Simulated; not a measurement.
**BeZn₃Te₄: phonons across the zone**

All numbers below come from DFT PBE, scalar-relativistic, plane waves, PAW. Cutoff 420 eV, 6×6×6 k-points (Γ-centred), fixed occupations. No spin polarisation. Phonons by linear response, acoustic sum rule imposed.

Equilibrium structure at this level:
```xyz
8
Lattice="-3.0255 3.0255 6.0378 3.0255 -3.0255 6.0378 3.0255 3.0255 -6.0378" Properties=species:S:1:pos:R:3 pbc="T T T"
Be    0.0000    0.0000    6.0378
Zn    0.0000    0.0000    0.0000
Zn    3.0255    0.0000    3.0189
Zn    0.0000    3.0255    3.0189
Te    1.4234    1.4234    7.4762
Te    1.6020    1.6020    1.4384
Te    1.4234   -1.4234    4.5994
Te   -1.4234    1.4234    4.5994
```

The structure comes from a generated guess, relaxed at this level; another structure or a mixture of phases may lie lower. Spin–orbit coupling is left out, which matters for heavy elements. The q mesh is coarse, so values between its points are rough.

Force constants from linear response on a 2×2×2 q mesh.

**Question.** Is the structure dynamically stable on this mesh?

**Answer.** Yes, on this mesh: no mode is imaginary.

**Question.** Give the frequencies (cm⁻¹; i marks imaginary ones) at the irreducible q points, in fractions of the reciprocal vectors, the Γ row without the LO field.

**Answer.**
```
                   q  star                                                                              frequencies
   0.000 0.000 0.000     1      0 0 0 60 60 71 85 85 85 125 126 139 163 163 163 166 166 170 170 177 181 406 406 421
  0.000 0.000 -0.500     2  45 46 48 49 52 58 78 78 113 113 135 138 164 165 166 167 167 171 173 175 185 408 421 426
  0.000 -0.500 0.000     4   51 53 60 61 64 74 84 85 98 101 119 128 152 165 165 171 171 172 174 180 186 407 412 416
-0.500 -0.500 -0.500     1    49 49 52 52 56 69 69 69 91 98 137 141 164 164 164 167 167 173 174 174 196 415 415 429
```

The PBE phonon run behind this took 22 min of wall time on 4 threads of Intel Xeon 6975P-C (Granite Rapids), with a peak memory of 5.4 GiB. The command was `dft run input.yaml --threads 4 --pin off --max-ram 8192MiB --backend cpu --events-out ev --progress --plain --runs-dir out`. The host was shared, so the time is rough. The program was a development build.
